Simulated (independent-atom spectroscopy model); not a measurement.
Calculated thin-foil intensities (RBEB ionisation, xraylib yields and rates) for an ideal detector. Only a fixed set of main lines is modelled (Kα, Kβ; from Sc Lℓ, Lη, Lα, Lβ1-4,6,15, Lγ1-3; from Gd Mα and Mβ, which are rough), and Siegbahn partners within 80 eV are merged at their weighted mean. Lines under 0.5 % are left out. Conditions: 200 keV beam, spectrum up to 20 keV.

Question: Every element of the compound shows at least one peak. Which elements are present, and in what ratio?

```tsv
energy (keV)	relative intensity
0.183	36.9
1.909	100.0
1.977	30.5
1.979	98.2
2.052	38.1
4.453	1.1
5.031	29.1
5.489	12.8
5.497	1.9
5.593	2.9
5.851	4.8
6.327	2.2
6.610	1.1
7.822	3.0
8.041	3.0
8.904	62.1
9.167	61.6
9.336	0.68
9.650	0.62
10.176	3.7
10.217	0.72
10.354	25.1
10.510	3.9
10.511	4.5
10.525	0.73
10.596	11.2
10.708	23.1
10.868	4.7
10.919	11.2
12.096	4.8
12.466	2.1
12.513	4.4
12.841	0.98
12.924	1.3
```

In this model the signal per atom, relative to the largest, is 0.184 for the peak at 0.183, 1.00 for the peak at 1.909, 0.982 for the peak at 1.979, 0.582 for the peak at 5.031.

Answer: PrB₄Os₂Ir₂. Assignments: 0.183 B Kα1,2, 1.909 Os Mα1,2, 1.977 Os Mβ, 1.979 Ir Mα1,2, 2.052 Ir Mβ, 4.453 Pr Lℓ, 5.031 Pr Lα1,2, 5.489 Pr Lβ1, 5.497 Pr Lβ4, 5.593 Pr Lβ3, 5.851 Pr Lβ2,15, 6.327 Pr Lγ1, 6.610 Pr Lγ2,3, 7.822 Os Lℓ, 8.041 Ir Lℓ, 8.904 Os Lα1,2, 9.167 Ir Lα1,2, 9.336 Os Lη, 9.650 Ir Lη, 10.176 Os Lβ4, 10.217 Os Lβ6, 10.354 Os Lβ1, 10.510 Ir Lβ4, 10.511 Os Lβ3, 10.525 Ir Lβ6, 10.596 Os Lβ2,15, 10.708 Ir Lβ1, 10.868 Ir Lβ3, 10.919 Ir Lβ2,15, 12.096 Os Lγ1, 12.466 Os Lγ2,3, 12.513 Ir Lγ1, 12.841 Ir Lγ2, 12.924 Ir Lγ3. Intensity over signal per atom gives B 36.9/0.184 ≈ 200, Os 100.0/1.00 ≈ 100, Ir 98.2/0.982 ≈ 100, Pr 29.1/0.582 ≈ 50, in the ratio 4 : 2 : 2 : 1.
